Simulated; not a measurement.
A relaxed structure of AlP. Method: PBEsol (plane waves to 420 eV, PAW, scalar-relativistic).

```
CELL_PARAMETERS angstrom
      3.58106     0.00000     0.00000
     -1.79053     3.10129     0.00000
      0.00000     0.00000     5.72154
ATOMIC_POSITIONS crystal
  Al 0.00000 0.00000 0.50000
  Al 0.00000 0.00000 0.00000
  P  0.33333 0.66667 0.75000
  P  0.66667 0.33333 0.25000
```

### Question
Determine the symmetry and give the standard cell with its independent sites.

### Answer
Space group P6₃/mmc (No. 194); a = b = 3.581 Å, c = 5.722 Å, α = β = 90.00°, γ = 120.00°

```tsv
atom	site	symmetry	x	y	z
Al	2a	-3m.	0.0000	0.0000	0.0000
P	2d	-6m2	0.6667	0.3333	0.2500
```

This is the NiAs type.

### Question
Give the shortest distances between elements (the closest pairs, up to four, under 3.6 Å).

### Answer
Al–P 2.51 Å; Al–Al 2.86 Å; P–P 3.53 Å.

| Item | Result |
|---|---|
| Volume per atom | 15.89 Å³ |
| Band gap | no gap (metallic) |
| Density of states at the Fermi level | about 0.20 states/eV/atom (0.05 eV Fermi–Dirac broadening, 15×15×8 k-mesh) |

No spin polarisation in the result.

The run could not lose the symmetry of its start.

The relaxed structure has the type that AlP is known to take under pressure; here it was relaxed at zero pressure, from a generated start.
